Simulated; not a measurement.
The relaxed structure here is a generated cell of GaCuSe2: the first start was made by a random draw of sites in a space group, and the end was not matched to a known phase here, so it may be hypothetical. Known forms of GaCuSe2 include space group No. 122.

One stationary structure of GaCuSe₂. Space group P321 (No. 150). The numbers are results of PBE (plane waves to 420 eV, PAW, scalar-relativistic), not measurements.

```cif
data_Cu2Ga2Se4
_chemical_formula_sum 'Cu2 Ga2 Se4'
_space_group_name_H-M_alt 'P 1'
_space_group_IT_number 1
_cell_length_a 6.99670
_cell_length_b 6.99670
_cell_length_c 5.13884
_cell_angle_alpha 90.000
_cell_angle_beta 90.000
_cell_angle_gamma 120.000
loop_
_space_group_symop_operation_xyz
  'x, y, z'
loop_
_atom_site_label
_atom_site_type_symbol
_atom_site_fract_x
_atom_site_fract_y
_atom_site_fract_z
_atom_site_occupancy
Cu1 Cu 0.66667 0.33333 0.78742 1
Cu2 Cu 0.33333 0.66667 0.21258 1
Ga1 Ga 0.66667 0.33333 0.32357 1
Ga2 Ga 0.33333 0.66667 0.67643 1
Se1 Se 0.00000 0.62533 0.00000 1
Se2 Se 0.37467 0.37467 0.00000 1
Se3 Se 0.62533 0.00000 0.00000 1
Se4 Se 0.00000 0.00000 0.00000 1
```

```yaml
volume_per_atom: 27.23 Å³
band_gap: zero (metallic)
Density of states at the Fermi level: about 0.19 states/eV/atom (0.05 eV Fermi–Dirac broadening, 8×8×9 k-mesh)
shortest_distances: Cu–Ga 2.38 Å; Cu–Se 2.46 Å; Se–Se 2.62 Å; Ga–Se 2.76 Å
k-mesh: 8×8×9
```

Band energies at high-symmetry points (eV from the Fermi level; labels of this space group; no spin-orbit coupling), from −5 eV up to 4.4 eV:

| point | energies |
|---|---|
| Γ | -4.89 -4.13 -4.13 -3.29 -3.29 -2.91 -2.91 -2.90 -2.74 -2.74 -2.66 -2.43 -2.43 -1.82 -1.59 -1.47 -1.36 -1.36 0.30 0.79 0.79 1.84 1.84 3.24 3.87 3.87 3.89 |
| M | -4.74 -4.51 -4.43 -4.29 -3.55 -3.50 -3.28 -2.96 -2.83 -2.81 -2.77 -2.57 -2.52 -2.43 -2.14 -2.05 -1.82 -1.44 -1.15 0.29 0.82 1.13 1.44 2.23 2.64 3.47 3.89 |
| K | -4.77 -4.77 -4.41 -4.41 -4.31 -3.66 -3.50 -3.17 -3.17 -2.91 -2.73 -2.73 -2.70 -2.41 -2.41 -2.05 -2.05 -1.79 -1.79 -0.96 0.17 0.17 1.58 1.69 1.69 3.17 3.17 |
| A | -4.14 -4.14 -3.82 -3.82 -3.61 -3.55 -2.88 -2.88 -2.66 -2.66 -2.38 -2.38 -2.26 -2.25 -1.26 -1.26 0.39 0.91 0.91 1.29 1.29 1.65 4.09 |
| L | -4.90 -4.73 -4.40 -4.09 -3.63 -3.59 -3.42 -3.01 -2.90 -2.71 -2.68 -2.47 -2.38 -2.14 -1.65 -1.34 -1.13 -0.92 0.33 0.94 2.10 2.37 2.65 2.93 3.44 3.57 |
| H | -4.65 -4.65 -4.38 -4.23 -3.59 -3.59 -3.52 -2.94 -2.94 -2.78 -2.71 -2.33 -2.33 -1.67 -1.57 -1.36 -1.36 -1.29 0.20 0.20 2.78 2.78 2.87 3.11 3.28 3.28 |

The run was done without spin polarisation, so magnetic states were not tested.

The run could not lose the symmetry of its start: the end is stationary, and may be a saddle point rather than a minimum.
